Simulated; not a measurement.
YRu$_{2}$Si$_{2}$ (space group I4/mmm)

```xyz
5
Lattice="-2.0890 2.0890 4.7970 2.0890 -2.0890 4.7970 2.0890 2.0890 -4.7970" Properties=species:S:1:pos:R:3 pbc="T T T"
Y      0.0000     0.0000     0.0000
Si     0.0000     0.0000     3.5336
Si     0.0000     0.0000     6.0603
Ru     2.0890     0.0000     2.3985
Ru     0.0000     2.0890     2.3985
```

E(V) scan at fixed shape, V₀ the volume above. The atoms relax within the cell's symmetry.

All values below come from PBE (plane waves to 420 eV, PAW, scalar-relativistic). k mesh 16×16×16 (Γ-centred), Fermi-Dirac smearing 0.05 eV. E stands for the smeared free energy. YRu2Si2 is run without spin polarisation. YRu2Si2 was relaxed with its symmetry unable to fall. ΔE is measured from the relaxed starting cell.

```tsv
V (Å³/cell)	ΔE (kJ/mol of atoms)
78.71	___
79.72	1.9
80.72	1.1
81.73	0.5
82.73	0.1
83.74	0.0
84.74	0.1
85.75	0.4
86.75	0.9
87.76	1.6
88.76	2.5
```

Question: Fill in the missing entries.

Answer: 
- 78.71, ΔE (kJ/mol of atoms): 3.1

(Under strain, the slope of the energy per volume gives the stress and its curvature an elastic modulus.)
